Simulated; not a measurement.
CuCl (zinc blende)

```
CELL_PARAMETERS angstrom
      1.87042     1.07988     3.05385
     -1.87042     1.07988     3.05385
      0.00000    -2.15977     3.05385
ATOMIC_POSITIONS crystal
  Cu 0.00855 0.00855 0.00855
  Cl 0.75846 0.75846 0.75846
```

This relaxed cell (volume V₀) is scaled evenly in all directions, its shape held. The atoms relax within the cell's symmetry.

The numbers are results of PBEsol (plane waves to 420 eV, PAW, scalar-relativistic), not measurements. k mesh 11×11×11 (Γ-centred), Fermi-Dirac smearing 0.05 eV. E stands for the smeared free energy. Stress and pressure are positive under compression. CuCl is run without spin polarisation. CuCl was relaxed with its symmetry unable to fall. The relaxation of CuCl began in R3m and ended in this group. The zero of ΔE is the relaxed starting cell.

```
V (Å³/atom)  ΔE (meV/atom)
-----------  -------------
16.654                44.9
16.963                30.0
17.271                18.5
17.580            withheld
17.888                 4.3
18.196                 1.0
18.505                 0.0
18.813                 1.0
19.122                 3.8
19.430                 8.2
19.738                14.1
20.047                21.4
20.355                29.8
```

Q: Fit a third-order Birch-Murnaghan form (E₀, V₀, B₀, B₀′ free) to the given rows and predict ΔE at V = 17.580.

A: Least squares on the 12 given rows: ΔE = E₀ + (9V₀B₀/16)·y²·[2 + (B₀′ − 4)y], y = (V₀/V)^(2/3) − 1, with V₀ = 18.503 Å³/atom, B₀ = 62.70 GPa (160.2 GPa = 1 eV/Å³; the term in eV is multiplied by 1000), B₀′ = 5.17, E₀ = 0.00 meV/atom; root-mean-square residual 0.02 meV/atom. At 17.580 the fit gives 10.0 meV/atom; the calculation gives 10.0 meV/atom, the same to the digits shown. For the pressure the fit gives 3.66 GPa against the computed 3.67 GPa.

(A scan under strain: stresses follow from slopes of the energy per volume, elastic moduli from its curvatures.)
